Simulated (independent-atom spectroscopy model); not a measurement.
**Angle-resolved photoemission from 2.3 nm CeO₂ on GaN**

Simulated: angle-resolved photoelectron peak ratio of a uniform film on a substrate, with effective attenuation lengths from TPP-2M inelastic mean free paths (nominal band gaps) corrected for elastic scattering by the single-scattering albedo, Dirac-Hartree-Slater cross sections, magic-angle geometry in the dipole approximation. Angles are from the surface normal. Film CeO₂ (6.48 g/cm³) on GaN (6.15 g/cm³), photon energy 9251.7 eV, peaks Ce 2p3/2 (film) and Ga 2s (substrate).

Attenuation lengths: 4.38 nm for the film peak in the film, 8.97 nm for the substrate peak in the film and 9.61 nm in the substrate.

The ratio is R = R∞·[1 − exp(−d/(L_f cos θ))]/exp(−d/(L_s cos θ)), with L_f and L_s the first two lengths and R∞ = 2.401 the ratio of the bulk signals, which holds the third.

```csv
emission angle (°),film/substrate ratio
0,1.27
10,1.29
20,1.35
30,1.47
40,1.66
45,1.81
50,2.00
55,2.25
```
